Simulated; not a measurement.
A decomposition energy, worked out: NbSb

Method: DFT PBE, scalar-relativistic, plane waves, PAW. All cells share a 420 eV cutoff and Γ-centred k meshes spaced at most about 0.3 Å⁻¹ (about 0.25 or finer for metals, 2π included). No spin polarisation.

Formation energies are uncorrected and refer to the elements' standard structures at the same level.

Temperature and zero-point effects are left out. Spin–orbit coupling, which can matter for Sb, is left out.

A trial sheet of NbSb (reached from: YI type; relaxed: layer group p-3m1 (No. 72), a = 3.143 Å, b = 3.143 Å, γ = 120.0°, thickness 7.13 Å between the outermost nuclei) has a formation energy of 0.165 eV/atom. At its composition the lowest mixture among the elements and 3 reference phases computed alike (others may be missing) consists of these:

```
        phase             source  ΔE_f (eV/atom)
 NbSb2 (C2/m)  Materials Project          -0.269
Nb5Sb4 (I4/m)  Materials Project          -0.306
```

Question: Write the balanced decomposition and find its energy per atom, per formula unit and per mole of formula units.

Answer: Balancing Nb and Sb gives 6 NbSb → NbSb2 + Nb5Sb4. The left side holds 12 atoms, and the products take 3/12 (NbSb2) and 9/12 (Nb5Sb4) of them. The mixture therefore lies at 3/12 × (-0.269) + 9/12 × (-0.306) = -0.297 eV/atom. The reaction energy is -0.297 − (0.165) = -0.462 eV/atom. Times 2 atoms that is -0.924 eV per NbSb, and times 96.485 it is -89 kJ per mole of NbSb. Decomposition is downhill, so the trial structure is unstable against this mixture. The rivals are bulk phases, so the margin includes the cost of making a free sheet.
